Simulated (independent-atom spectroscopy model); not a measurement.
# Microprobe k-ratios of KLaPdO₃

Material: KLaPdO₃, density 5.761 g/cm³ (from a cell in the Crystallography Open Database). Simulated microprobe data: single-scattering Monte Carlo (8000 tracks, Dirac elastic cross sections, Joy-Luo stopping), k-ratios against notional pure-element standards, absorption on the way out, no fluorescence or Coster-Kronig feeding. H to Be give no line. Absorption of lines under 1 keV comes from tables that are poor there, so their k-ratios are uncertain by tens of per cent; lines near an edge of the matrix are ill-defined too.

Beam 20 keV at normal incidence, take-off angle 40°.

```
 line  mass share (%)  k-ratio  k / mass fraction  escaping fraction  mean depth (nm)
 K Kα            11.8    0.106               0.90               0.75              460
La Lα            41.8    0.350               0.84               0.84              430
Pd Lα            32.0    0.288               0.90               0.76              470
 O Kα            14.4   0.0386               0.27               0.11              530
```

Run: 1.2 s of CPU time on 1 thread of Intel(R) Xeon(R) Processor @ 2.60GHz (shared host), peak memory 0.87 GiB. The time includes the standards where they had not yet been cached.
